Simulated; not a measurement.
Structural layers for micro-resonators

Candidates compared on computed values. The pitch of a micro-beam scales with √(E/ρ), and the ratio of shear to bulk modulus hints at brittleness.

The reference row is TiN. A doubly clamped beam 5 μm long and 200 nm thick, first flexural mode, no residual stress.

Computed with a plane-wave PAW program. K, G: LDA, elastic tensor, Hill average; density, volume per atom: LDA, relaxed cell.

Working rules: Pugh ratio k = G/K (over about 0.57 points to brittle, under it to ductile behaviour); E = 9KG/(3K + G); bar speed = √(E/ρ); f = 1.028 √(E/ρ) t/L², in MHz for km/s, nm and μm.

| crystal | K (GPa) | G (GPa) | density (g/cm³) | V (Å³/atom) | k = G/K | E (GPa) | bar speed (km/s) | beam frequency (MHz) |
|---|---|---|---|---|---|---|---|---|
| ZrB2 (P6/mmm) | 261 | 251 | 6.32 | 9.88 | 0.96 | 570 | 9.50 | 78.1 |
| NbC (rock salt) | 333 | 224 | 8.03 | 10.84 | 0.67 | 548.9 | 8.27 | 68.0 |
| Be2C (Fm-3m) | 217 | 250 | 2.57 | 6.48 | 1.15 | 541.9 | 14.52 | 119 |
| TiN (rock salt), reference | 320 | 213 | 5.66 | 9.07 | 0.67 | 523.0 | 9.61 | 79.0 |
| 6H-SiC | 230 | 193 | 3.28 | 10.14 | 0.84 | 452.4 | 11.74 | 96.5 |
| Cr2AlC (P6₃/mmc) | 212 | 149 | 5.64 | 10.52 | 0.70 | 362.2 | 8.01 | 65.9 |
| 6H-BeO | 232 | 163 | 3.12 | 6.65 | 0.70 | 396.2 | 11.27 | 92.7 |

Model phases, started by placing the elements on a structure type or from a typed cell, with no claim that they are known: 6H-BeO. Runs started from generated or typed cells of the structure named: TiN. 6H-SiC is the known polytype moissanite. Run without spin polarisation: Cr2AlC. Spin–orbit coupling is left out unless named.

Worked for 6H-SiC:

1. k = 193/230 = 0.84
2. E = 9 × 230 × 193/(3 × 230 + 193) = 452.4 GPa
3. bar speed: √(452.4/3.28) = 11.74 km/s
4. f = 1.028 × 11.74 × 200/5² = 96.5 MHz

By beam frequency (highest first): Be2C (119 ± 5.2), 6H-SiC (96.5 ± 4.4) ≈ 6H-BeO (92.7 ± 4.3), TiN (79.0 ± 3.7) ≈ ZrB2 (78.1 ± 3.5), NbC (68.0 ± 3.2) ≈ Cr2AlC (65.9 ± 3.0). The ± follows from allowances picked for this note (K 10 %, G 10 %, density 4 %), carried to first order and added in quadrature; ≈ joins neighbours closer than their two ± added in quadrature. On this figure 3 of 6 candidates do clearly better than the reference.

The usual expectation is that K falls with volume per atom (bulk modulus is bond energy per volume, so short bonds count steeply). These rows show no such trend (rank correlation 0.21 over 7 rows); without NbC it is −0.26.

Polycrystal averages of solids that hold B, C, N, O or Si, with a universal anisotropy index under 0.8. Film stress and anchors shift real frequencies, and Pugh's ratio is a rule of thumb. Where several phases of a formula are at hand, those over 0.1 eV/atom above the lowest were not drawn (by r²SCAN where it compared them, else by the largest value; a layered or molecular lowest phase counts only with a dispersion term); other phases could lie lower still. The rows are a sample and no shortlist: familiar crystals first, some related and some not, whatever their agreement with measurement; tables with many equal figures were not kept. Limits of the draw: G over 60 GPa and over half of K, three elements at most and B, C, N, O or Si among them, no carbonates, anisotropy index under 0.8; for moduli and speeds, an anisotropy index under 2.5, no layered crystals; no unfamiliar magnets, and cubic perovskites only if shown or known to be stable. As a rule kept out of such tables: 4f compounds, open-shell compounds run without a Hubbard term, cells found unstable in the tests at hand, cells close to a higher symmetry, and runs set to a pressure or over 12 % in volume from the crystal's fullest run.
